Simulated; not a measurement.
KAsH$_{2}$O$_{4}$ in space group Fdd2 (No. 43; Pearson symbol oF64) at seven volumes, r²SCAN (plane waves, PAW), shape and atoms relaxed at each. One row is withheld.

```tsv
V (Å³/atom)	P (GPa)	gap on the k-mesh (eV)
11.876	3.46	5.07
12.267	2.07	4.99
12.659	0.93	4.92
13.050	0.01	4.86
13.442	?	?
13.833	-1.32	4.74
14.225	-1.76	4.69
```

Problem. Fit the shown pressures and predict the withheld one.

Solution. P = (3/2)B₀(x^(7/2) − x^(5/2))[1 + (3/4)(B′ − 4)(x − 1)] with x = (V₀/V)^(2/3). Least squares on the six rows gives V₀ = 13.056 Å³/atom, B₀ = 27.2 GPa, B′ = 6.33. At V = 13.442, x = 0.9808 and P = -0.72 GPa. The run itself gave -0.74 GPa.

Problem. Do the same for the gap.

Solution. A parabola in y = ln(V/V₀) gives E_g = 4.86 + (-2.1)y + (2)y² eV; at y = 0.0291 that is 4.80 eV. The run gave 4.79 eV.

The workflow started from a Materials Project entry (that database holds measured and hypothetical structures alike); the Crystallography Open Database copy checked does not list it. Whether it is the stable phase at ambient conditions was not checked. Symmetry was held in the r²SCAN relaxation; its stability against distortions is not shown here. Spin–orbit coupling is left out wherever it is not named.

Potentials: the later of the program's two PAW sets.
